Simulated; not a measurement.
The relaxed structure here is a generated cell of NiO: the first start was made by placing the elements on the sites of a structure type, and the end was not matched to a known phase here, so it may be hypothetical. Known forms of NiO include space group No. 225.

One stationary structure of NiO. Space group P4/mmm (No. 123). All values below come from r2SCAN (plane waves to 500 eV, PAW, scalar-relativistic).

```cif
data_NiO
_chemical_formula_sum 'O1 Ni1'
_space_group_name_H-M_alt 'P 1'
_space_group_IT_number 1
_cell_length_a 2.71456
_cell_length_b 2.71456
_cell_length_c 2.84787
_cell_angle_alpha 90.000
_cell_angle_beta 90.000
_cell_angle_gamma 90.000
loop_
_space_group_symop_operation_xyz
  'x, y, z'
loop_
_atom_site_label
_atom_site_type_symbol
_atom_site_fract_x
_atom_site_fract_y
_atom_site_fract_z
_atom_site_occupancy
O1 O 0.50000 0.50000 0.50000 1
Ni1 Ni 0.00000 0.00000 0.50000 1
```

```yaml
volume_per_atom: 10.49 Å³
band_gap: zero (metallic)
Density of states at the Fermi level: about 0.58 states/eV/atom (0.05 eV Fermi–Dirac broadening, 17×17×16 k-mesh)
magnetic_moment: net 0.68 μB/atom, ferromagnetic
shortest_distances: Ni–O 1.92 Å; O–O 2.71 Å; Ni–Ni 2.71 Å
k-mesh: 17×17×16
```

Spin state reached: ferromagnetic (net 0.68 μB/atom), from parallel starting moments; other spin orders were not run from this start. r2SCAN tends to overstate moments in metals. Real NiO is an antiferromagnetic insulator. No Hubbard U is applied. A magnetic insulating state can be missed without it.

The run could not lose the symmetry of its start, so the end can be a saddle point.
